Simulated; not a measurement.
Input:

Input:
```yaml
crystal:
  lattice:
    - [5.1743569475, 0.0, 0.0]
    - [0.0, 5.1743569475, 0.0]
    - [0.0, 0.0, 5.1743569475]
  atoms:
    - { symbol: O, position: [0.0, 0.0, 0.0] }
    - { symbol: O, position: [0.5, 0.5, 0.5] }
    - { symbol: Hg, position: [0.25, 0.25, 0.25] }
    - { symbol: Hg, position: [0.75, 0.75, 0.25] }
    - { symbol: Hg, position: [0.75, 0.25, 0.75] }
    - { symbol: Hg, position: [0.25, 0.75, 0.75] }
kpoints:
  mp_grid: { grid: [6, 6, 6] }
  band_path:
    path:
      - [[0.0, 0.0, 0.0], [0.0, 0.5, 0.0], [0.5, 0.5, 0.0], [0.0, 0.0, 0.0], [0.5, 0.5, 0.5], [0.0, 0.5, 0.0]]  # Γ-X-M-Γ-R-X
      - [[0.5, 0.5, 0.5], [0.5, 0.5, 0.0]]  # R-M
    npoints: 12
hamiltonian:
  xc: r2scan
  pseudopotentials: { paw: { folder: ./paw }, kind: paw_fr }
magnetization: { noncollinear: true, spin_orbit: true }
scf:
  n_extra_bands: 12
  convergence: { dr2_threshold: 0.0000000001 }
  occupations: { method: gaussian, width: 0.05 }
output: { eigenvalues: true }
```

Output (shortened):

```
Pseudopotential: O, paw, valence charge 6
Pseudopotential: Hg, paw, valence charge 20
Functional definition: r2SCAN
non-collinear run that drives no moment, with spin-orbit …
Crystal: 6 atoms, lattice volume = 138.538 Å³
Basis set: ecut = 500 eV, 3575 PW (Γ), exchange–correlation on 160×160×160 points (64 copies of the dense FFT grid, shifted against one another)
Bands: 104, of which v1, the nominal top of the filled ones, is band 92 counted from 1 (91 counted from 0)
Symmetry: 48 space group operations + 48 with time reversal
k-points: 20 of 216
Projection manifold: j_resolved (fully-relativistic pseudo-atomic orbitals)
SCF iter   1: F=—  HF=-56350.527893 eV  |F-HF|=—  |Δ(HF+E_count)|=         —  Δρ=7.04e-2  dr2=6.40e0  dr2_τ=3.07e-2  dr2_m=0.00e0 (ungated)  ethr=3.10e-3  |M|=0.00e0 ∫|m|=0.00e0 μB  |m|>n=0.0e0 m-floor=0.0e0 τ_xc=0.0e0  β_m=0.30  ⟨swp⟩=7.8  Hψ=4980  notcnv=0  defer=4
preconditioner: auto → Resta (q_TF=auto, 2.548 Å⁻¹)
spin=Noncollinear: Resta preconditioning applied to the charge; magnetization (m_x, m_y, m_z) channels mix plain (no charge-response kernel on spin).
SCF iter   2: F=—  HF=-56349.388013 eV  |F-HF|=—  |Δ(HF+E_count)|=    1.14e0  Δρ=2.19e-2  dr2=3.85e-1  dr2_τ=2.76e-2  dr2_m=0.00e0 (ungated)  ethr=3.10e-3  |M|=0.00e0 ∫|m|=0.00e0 μB  |m|>n=0.0e0 m-floor=0.0e0 τ_xc=0.0e0  β_m=0.34  ⟨swp⟩=2.5  Hψ=1942  notcnv=0  defer=84
SCF iter   3: F=—  HF=-56349.425080 eV  |F-HF|=—  |Δ(HF+E_count)|=   3.71e-2  Δρ=1.23e-2  dr2=6.45e-2  dr2_τ=2.70e-3  dr2_m=0.00e0 (ungated)  ethr=4.19e-4  |M|=0.00e0 ∫|m|=0.00e0 μB  |m|>n=0.0e0 m-floor=0.0e0 τ_xc=0.0e0  β_m=0.67  ⟨swp⟩=2.0  Hψ=1422  notcnv=0  defer=88
SCF iter   4: F=—  HF=-56349.491419 eV  |F-HF|=—  |Δ(HF+E_count)|=   6.63e-2  Δρ=1.60e-3  dr2=2.55e-3  dr2_τ=7.82e-5  dr2_m=0.00e0 (ungated)  ethr=7.01e-5  |M|=0.00e0 ∫|m|=0.00e0 μB  |m|>n=0.0e0 m-floor=0.0e0 τ_xc=0.0e0  β_m=0.71  ⟨swp⟩=2.0  Hψ=1683  notcnv=0  defer=88
SCF iter   5: F=—  HF=-56349.492553 eV  |F-HF|=—  |Δ(HF+E_count)|=   1.13e-3  Δρ=5.51e-4  dr2=3.74e-4  dr2_τ=6.88e-6  dr2_m=0.00e0 (ungated)  ethr=2.77e-6  |M|=0.00e0 ∫|m|=0.00e0 μB  |m|>n=0.0e0 m-floor=0.0e0 τ_xc=0.0e0  β_m=0.86  ⟨swp⟩=2.0  Hψ=1594  notcnv=0  defer=88
SCF iter   6: F=—  HF=-56349.492825 eV  |F-HF|=—  |Δ(HF+E_count)|=   2.72e-4  Δρ=9.87e-5  dr2=1.73e-5  dr2_τ=2.35e-7  dr2_m=0.00e0 (ungated)  ethr=4.07e-7  |M|=0.00e0 ∫|m|=0.00e0 μB  |m|>n=0.0e0 m-floor=0.0e0 τ_xc=0.0e0  β_m=0.93  ⟨swp⟩=2.0  Hψ=1594  notcnv=0  defer=88
SCF iter   7: F=—  HF=-56349.492835 eV  |F-HF|=—  |Δ(HF+E_count)|=   9.85e-6  Δρ=3.25e-5  dr2=2.07e-6  dr2_τ=4.52e-8  dr2_m=0.00e0 (ungated)  ethr=1.88e-8  |M|=0.00e0 ∫|m|=0.00e0 μB  |m|>n=0.0e0 m-floor=0.0e0 τ_xc=0.0e0  β_m=0.96  ⟨swp⟩=2.0  Hψ=1597  notcnv=0  defer=88
SCF iter   8: F=—  HF=-56349.492690 eV  |F-HF|=—  |Δ(HF+E_count)|=   1.45e-4  Δρ=6.86e-6  dr2=9.10e-8  dr2_τ=1.24e-9  dr2_m=0.00e0 (ungated)  ethr=2.25e-9  |M|=0.00e0 ∫|m|=0.00e0 μB  |m|>n=0.0e0 m-floor=0.0e0 τ_xc=0.0e0  β_m=0.98  ⟨swp⟩=2.2  Hψ=1512  notcnv=0  defer=88
SCF iter  11: F=-56349.492690 eV  HF=-56349.492690 eV  |F-HF|=2.18e-11  |Δ(HF+E_count)|=  3.64e-11  Δρ=6.83e-8  dr2=7.80e-12  dr2_τ=8.44e-14  dr2_m=0.00e0 (ungated)  ethr=1.00e-12  |M|=0.00e0 ∫|m|=0.00e0 μB  |m|>n=0.0e0 m-floor=0.0e0 τ_xc=0.0e0  ⟨swp⟩=8.4  Hψ=3020  notcnv=0
SCF 1 converged in 11 iterations: F = -56349.492690 eV  dr2 = 7.80e-12
NSCF: frozen V_eff on 74 k-points
SCF converged after 11 iterations
Magnetization: |M| = 0.0000 μB,  M = (+0.0000, +0.0000, +0.0000) μB
Absolute magnetization: 0.0000 μB (∫|m|)
  site 0: m = (+0.0000, +0.0000, +0.0000) μB, |m| = 0.0000 μB  (R = 0.92 Å)
  site 1: m = (+0.0000, +0.0000, +0.0000) μB, |m| = 0.0000 μB  (R = 0.92 Å)
  site 2: m = (+0.0000, +0.0000, +0.0000) μB, |m| = 0.0000 μB  (R = 0.92 Å)
  site 3: m = (+0.0000, +0.0000, +0.0000) μB, |m| = 0.0000 μB  (R = 0.92 Å)
  site 4: m = (+0.0000, +0.0000, +0.0000) μB, |m| = 0.0000 μB  (R = 0.92 Å)
  site 5: m = (+0.0000, +0.0000, +0.0000) μB, |m| = 0.0000 μB  (R = 0.92 Å)
Free energy (F): -56349.492690 eV
Harris-Foulkes:  -56349.492690 eV  (|F-HF|=2.18e-11)
Internal energy: -56349.491696 eV  (E = F + TS)
E sigma→0 (E₀):  -56349.492193 eV
Entropy (-TS):   -0.000995 eV (-0.166 meV/atom)
Fermi energy:    10.585587 eV
--- Per-component energies (eV) ---
  E_band       = -2030.781809
  E_kinetic    = 2610.936241
  E_local      = -12555.012708  (includes V_loc(G=0)·N_el)
  E_nonlocal   = 421.965517
  E_hartree    = 5329.247354
  E_xc         = -920.056782
  E_vxc        = -1282.708203  (∫ρ·V_xc dr)
  E_paw        = -40128.335945  (= ΣΔE_a)
  E_vpaw       = -1971.739806  (= ΣTr[D̂ρ^β])
  E_aug_tail   = 0.000306  (compensation charges beyond the density's cutoff)
  E_vtau       = 87.282107  (kinetic-family band-sum trace: ∫τ·v_τ [+ j·A + Jᵃ·Aᵃ] dr)
  E_ewald      = -11107.518477
  E_core_change = -0.717201  (= ΣΔE_core)
  E_smearing   = -0.000995  (= −TS)
  E_closure    =  0.000000  (closes the sum)
  Σ components = -56349.492690   (vs F -56349.492690, Δ=0.00e0)
  [band-id]    e_kinetic+e_local+e_nonlocal+2·e_hartree+e_vxc+e_vpaw+e_augmentation_tail+e_vtau = -2030.781837   (vs E_band -2030.781809, Δ=-2.86e-5)
--- Band table (eV; the first three rows and the last of 20) ---
  k-point 0: bands = ["-107.0222", "-107.0222", "-107.0220", "-107.0220", "-107.0220", "-107.0220", "-107.0220", "-107.0220", "-68.2356", "-68.2356", "-68.2355", "-68.2355", "-68.2355", "-68.2355", "-68.2344", "-68.2344", "-50.2044", "-50.2044", "-50.2044", …
  k-point 1: bands = ["-107.0222", "-107.0222", "-107.0220", "-107.0220", "-107.0220", "-107.0220", "-107.0220", "-107.0220", "-68.2356", "-68.2356", "-68.2355", "-68.2355", "-68.2355", "-68.2355", "-68.2345", "-68.2345", "-50.2042", "-50.2042", "-50.2042", …
  k-point 2: bands = ["-107.0221", "-107.0221", "-107.0220", "-107.0220", "-107.0220", "-107.0220", "-107.0220", "-107.0220", "-68.2356", "-68.2356", "-68.2356", "-68.2356", "-68.2353", "-68.2353", "-68.2347", "-68.2347", "-50.2039", "-50.2039", "-50.2038", …
  k-point 19: bands = ["-107.0220", "-107.0220", "-107.0220", "-107.0220", "-107.0220", "-107.0220", "-107.0220", "-107.0220", "-68.2354", "-68.2354", "-68.2353", "-68.2353", "-68.2353", "-68.2353", "-68.2352", "-68.2352", "-50.2049", "-50.2049", "-50.2049", …
```

Cost: very roughly 6 core-minutes on shared cores.

Space group Pn-3m. The start of the workflow was typed in or built on a structure type; neither database checked (COD, Materials Project) lists it. Its standing as an ambient phase is unchecked. Symmetry was held in the r²SCAN relaxation; its stability against distortions is not shown here.

Potentials: the earlier of the program's two PAW sets. The files were generated under PBE; for other functionals the program regenerates the frozen cores, and for LDA and PBEsol the local potential too.

The program is a plane-wave DFT code.
